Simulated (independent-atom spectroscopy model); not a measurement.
## Neutron scattering length density of Sn₂Au

Material: Sn₂Au, density 9.758 g/cm³ (from a DFT-relaxed cell). Calculated from tabulated bound coherent scattering lengths (real part) and cross sections, with absorption scaled as 1/v; nuclear scattering only.

Wavelength 6 Å.

```
Scattering length density                                : 2.75 × 10⁻⁶ Å⁻²
Critical q                                               : 0.0118 Å⁻¹
Absorption coefficient                                   : 4.51 cm⁻¹
Incoherent coefficient                                   : 0.00641 cm⁻¹
N × coherent cross section (no crystal structure)        : 0.231 cm⁻¹
1/e length, absorption and incoherent                    : 2.22 mm
X-ray scattering length density at Cu Kα (rₑNΣf₁, Henke) : 66.7 × 10⁻⁶ Å⁻²
```
